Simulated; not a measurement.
InP (wurtzite)

```
InP
1.0
    4.20697     0.00000     0.00000
   -2.10349     3.64334     0.00000
    0.00000     0.00000     6.90326
In P
2 2
Cartesian
  0.00000   2.42890   0.00019
  2.10349   1.21445   3.45181
  0.00000   2.42890   2.58716
  2.10349   1.21445   6.03879
```

The slice is a (1 -1 0 0) plane (indices of the conventional cell) through the point (0.333, 0.667, 0.375) (fractional), spanned by u = [110] and v = [001] in vectors of this cell: u (4.21 Å) and v (6.90 Å, at 90° to u). It covers one period; positions are fractions (u, v).

Computed with PBE (plane waves to 420 eV, PAW, scalar-relativistic). k mesh 9×9×5. These are valence fields of a PAW run, semicore shells included where kept as valence: close to a nucleus they are smooth pseudo fields. InP was placed on the wurtzite prototype; in this space group it isn't among the measured cells at hand, so whether it has been observed is unchecked; the measured ambient cells at hand have space group No. 216. InP was relaxed with its symmetry unable to fall. The PAW data are the program's earlier set.

Q: The ELF has a maximum in the middle third of the In–P line. Where, and how high?

A: 0.89, 1.7 Å from In.

Q: What is the ELF at the density minimum of the shortest In–P line in this plane (2.59 Å)?

A: 0.4.

Q: What is the valence density on the shortest In–P line in this plane (2.59 Å), at its minimum between the atoms?

A: 0.41 e/Å³.

Q: Predict the map of the electron localisation function (ELF) on the slice.

A: 
```
|xx58875211257885x|
|x6888641001468886|
|99987521001257899|
|99986410000146899|
|77764210000124677|
|22332100000012332|
|22222110000112222|
|11222211111122221|
|xx12222222222221x|
|xx02223444432220x|
|xx02224566542220x|
|xx12235777753221x|
|11222467777642221|
|22223567777653222|
|22223566666653222|
|22223456666543222|
|11111345555431111|
|00000123443210000|
|00000012222100000|
|00000011221100000|
|11110111221110111|
|43332212222122333|
|66654322222234566|
|88886422222246888|
|78998632222368998|
|x5899742222479985|
|xx69985222258996x|
|xxx898532235898xx|
```
Scale: ten equal steps from 0.02 (start of '0') to 0.89 (end of '9'), in the order '0123456789'. Values: electron localisation function (ELF). The map has 17 points along u (one character each, u = 0 at the left) and 28 along v (v = 0 in the bottom row). Points within 0.5 Å of a nucleus are blanked (x), as the pseudised field means little there.
